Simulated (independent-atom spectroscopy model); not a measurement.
## Nb₄AlC₃: photoelectron survey

Material: Nb₄AlC₃, density 6.849 g/cm³ (from a DFT-relaxed cell). Peak areas are calculated for a homogeneous solid (computed cross sections, dipole angular factors, TPP-2M paths, tabulated binding energies of the elements, no chemical shifts). The TPP-2M gap parameter is set to 0, which shortens the paths if the solid is an insulator. At this photon energy non-dipole terms are ignored and TPP-2M is extrapolated. Listed are full shells bound by more than 14 eV, with kinetic energy above 150 eV and area above 1 % of the strongest (a doublet is listed only if both partners pass the cuts on binding and kinetic energy, and then whole if its stronger partner passes 1 %); Auger lines and the 2s levels of N, O and F are left out, and shallow levels are bands in real solids.

Conditions: photon energy 9251.7 eV, 54.7° between source and analyser.

```csv
binding energy (eV),assignment,relative intensity
30.8,Nb 4p3/2,2.7
32.6,Nb 4p1/2,1.5
56.4,Nb 4s,3.7
202.3,Nb 3d5/2,2.4
205.0,Nb 3d3/2,1.7
360.6,Nb 3p3/2,18.8
376.1,Nb 3p1/2,10.6
466.6,Nb 3s,21.4
1559.0,Al 1s,7.6
2371.0,Nb 2p3/2,100.0
2465.0,Nb 2p1/2,56.3
2698.0,Nb 2s,94.7
```

No peak is listed for C: its lines are not excited, lie outside the range or fall under the cut.
